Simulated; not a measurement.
# CaI₅: start and end of a relaxation

Recipe of this trial structure of CaI₅: HoCu5 type (F-43m) distorted into a subgroup (I-4m2, No. 119) (largest shift (Å) 0.17). The dimensions are guesses.

start:

Space group I-4m2 (No. 119). a = 6.913 Å, b = 6.913 Å, c = 9.918 Å, α = 90.00°, β = 90.00°, γ = 90.00°
| atom | site | symmetry | x | y | z |
| --- | --- | --- | --- | --- | --- |
| Ca | 2a | -4m2 | 0.0000 | 0.0000 | 0.0000 |
| I | 8i | .m. | 0.7423 | 0.5000 | 0.1071 |
| I | 2d | -4m2 | 0.5000 | 0.0000 | 0.2500 |

Theory: DFT PBE, scalar-relativistic, plane waves, PAW. Cutoff 420 eV, Gaussian smearing, Γ-centred meshes. Cell and atoms relax first on a coarse mesh and then on a finer one. In between, the cell is made exact in the group found at 0.06 Å. In metals the finer mesh still leaves noise of several meV/atom or more. The steps can't lower the symmetry of their start. No spin polarisation.

end:

Space group I-4m2 (No. 119). a = 5.976 Å, b = 5.976 Å, c = 14.785 Å, α = 90.00°, β = 90.00°, γ = 90.00°
```tsv
atom	site	symmetry	x	y	z
Ca	2a	-4m2	0.0000	0.0000	0.0000
I	8i	.m.	0.7536	0.5000	0.1111
I	2d	-4m2	0.5000	0.0000	0.2500
```

The symmetry stays I-4m2 (No. 119). The volume per atom grows by 11.4 %, from 39.5 to 44.0 Å³. The shortest distance goes from 3.18 Å (I–I) to 2.95 Å (I–I). The ratio c/a of the conventional cell changes by a factor of 1.72. The energy falls by about 0.28 eV/atom (the start's value is from the coarse mesh).

```json
{
 "Volume per atom": "44.0 Å³",
 "Density": "4.2 g/cm³",
 "Formation energy": "−0.37 eV/atom",
 "Gap on the 10×10×10 mesh of the 6-atom cell": "0 eV (a metal)"
}
```

Formation energies are uncorrected and refer to the elements' standard structures at the same level. A negative formation energy is needed for stability but isn't enough: competing phases decide.

The last run used Gaussian smearing of 0.10 eV. Weakly bound directions are ill-defined at this level, which has no dispersion term. Spin–orbit coupling, which can matter for I, is left out. An odd number of electrons in the primitive cell allows no gap without spin; a larger cell or a magnetic state could open one. The cell is a metal run without spin; a magnetic state may lie lower. The reference form of I is held partly by dispersion forces, which this level lacks. Symmetry constrained the relaxation, so the result can be a saddle point. In all, the 3 runs took 23 min on 1 thread of Arm Neoverse V2 (shared host).
